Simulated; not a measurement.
Task: Each is relaxed and computed with HSE06 in a plane-wave PAW code. Which is the only one with a gap?
A. TiGe, rock salt
B. Ti3Si, Fm-3m (Si on 4a, Ti on 4b, Ti on 8c)
C. Ti3Ge, Fm-3m (Ge on 4a, Ti on 4b, Ti on 8c)
D. BaTiO3, cubic perovskite

Result: D, BaTiO3, cubic perovskite. BaTiO3: gap 3.25 eV (indirect); Ti3Si: metal; TiGe: metal; Ti3Ge: metal. Constructed cells (a structure type filled with these elements, in neither database checked): TiGe, rock salt. Not the usual ambient phase: BaTiO3, cubic perovskite. Standing as an ambient phase not checked: Ti3Si, Fm-3m (Si on 4a, Ti on 4b, Ti on 8c); Ti3Ge, Fm-3m (Ge on 4a, Ti on 4b, Ti on 8c). All cells were relaxed under the symmetry of their starts (and spin orders); stability against distortions was not tested throughout. Rows with no word on spin ran without spin polarisation. Spin–orbit coupling is left out wherever it is not named.

Potentials: the later of the program's two PAW sets.
